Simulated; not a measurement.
With PBEsol (plane waves, PAW), Ce in the nearly fcc (Cu type) structure (I4/mmm) relaxes to a = 3.239 Å, c = 4.572 Å. Ce has 12 nearest neighbours from 3.24 Å (cuboctahedral).

Electronic character: metallic (no gap). Gap from PBEsol with spin–orbit coupling: none (metallic).

An equation-of-state fit gives a bulk modulus of 49.7 GPa.

The cell lies within 0.08 Å of space group Fm-3m (fcc (Cu type)), so the lower symmetry may be a remainder of the relaxation. Symmetry was held in the PBEsol relaxation. The run is not spin-polarised. The 4f shell is in the valence. No Hubbard U is applied. Axis ratios of metals converge slowly with the k-mesh, so a and c are less sure than the volume. Spin–orbit coupling is left out wherever it is not named.

Potentials: the later of the program's two PAW sets.
